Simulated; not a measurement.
The relaxed structure here is a generated cell of AlCu: the first start was made by placing the elements on the sites of a structure type, and the end was not matched to a known phase here, so it may be hypothetical.

The end point of a relaxation of AlCu. Space group R-3m (No. 166), AFLOW prototype AB_hR2_166_a_b (L1_1, as in CuPt). Computed with PBEsol (plane waves to 420 eV, PAW, scalar-relativistic).

```xyz
2
Lattice="1.3740 0.7933 4.0651 -1.3740 0.7933 4.0651 0.0000 -1.5865 4.0651" Properties=species:S:1:pos:R:3 pbc="T T T"
Al     0.0000     0.0000     0.0000
Cu     0.0000     0.0000     6.0976
```

```json
{
 "volume_per_atom": "13.29 Å³",
 "band_gap": "no gap (metallic)",
 "Density of states at the Fermi level": "about 0.29 states/eV/atom (0.05 eV Fermi–Dirac broadening, 20×20×20 k-mesh)",
 "shortest_distances": "Al–Cu 2.58 Å; Al–Al 2.75 Å; Cu–Cu 2.75 Å",
 "k-mesh": "20×20×20"
}
```

No spin polarisation in the result.

The run could not lose the symmetry of its start; a randomly shaken copy of 4 atoms returns to this structure.

All atoms sit on sites fixed by symmetry, so only the cell could relax.
